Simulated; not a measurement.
Computed with an electronic-structure code (plane waves, PAW, 600 eV cutoff): PBE, scalar-relativistic, no spin polarisation, 6×6×6 k-mesh, Gaussian smearing of 0.05 eV. The datasets are the program's generated set soft_2.

A crystal of composition XBr, relaxed at this level of theory, gives this pattern between 10° and 80°.

Cu Kα1 powder pattern (kinematic, no thermal factors).
```
2θ (°)  relative intensity
 18.37                 100
 21.25                  17
 30.23                  76
 35.60                  59
 37.24                   6
 43.27                  14
 47.38                  27
 48.69                   9
 53.69                  31
 57.24                  21
 62.86                  10
 66.09                  21
 67.16                   4
 71.32                  14
 74.38                   7
 75.39                   3
 79.38                   3
```

Q: Which lattice and cell does the pattern come from?

A: Cubic, space group F-43m (No. 216), a = 8.357 Å, b = 8.357 Å, c = 8.357 Å, α = 90.00°, β = 90.00°, γ = 90.00°. The line positions fix the lattice at most, not the space group, and lines under 1 % of the strongest aren't listed; this is the group of the computed cell.

A compound XBr has these computed properties.

```json
{
  "Band gap": "3.63 eV",
  "Smallest direct gap": "3.85 eV",
  "Bader charges": "X 0.84; Br -0.84 e",
  "Formation energy from the elements (0 K, uncorrected)": "-1.65 eV/atom",
  "Bulk modulus (Birch–Murnaghan)": "6.6 GPa",
  "Pressure derivative B0′": "4.9",
  "Shear modulus (Hill)": "0.8 GPa",
  "Young's modulus": "2.2 GPa",
  "Poisson's ratio": "0.45",
  "Elastically stable": "barely (least eigenvalue 0.6 GPa), so the shear moduli are uncertain"
}
```

Sites: X on 4a, Br on 4d.

Q: Which element is X?
A. Ra
B. At
C. Fr
D. Ac

A: C. X is Fr, so the compound is FrBr.

The start was a prototype's sites filled with these elements, not a measured cell.

Kohn–Sham gaps of semilocal functionals lie under measured ones, often by a third or more. These numbers lack spin–orbit coupling. The program warned that the potential is rough where the density is thin (voids or gaps), so long spacings are poorly fixed.

Wall times with 2 atoms in the input, where recorded: PBE single point (8 runs), 5.6 to 44 s each; PBE elastic-constant run, 1.8 min. They ran on 2 threads (processor not recorded). Launch command: `dft run input.yaml --threads 2 --pin off --max-ram 3072MiB --backend cpu --events-out ev --progress --plain --runs-dir out`. Each time covers all that its run computed. The program was a development build.
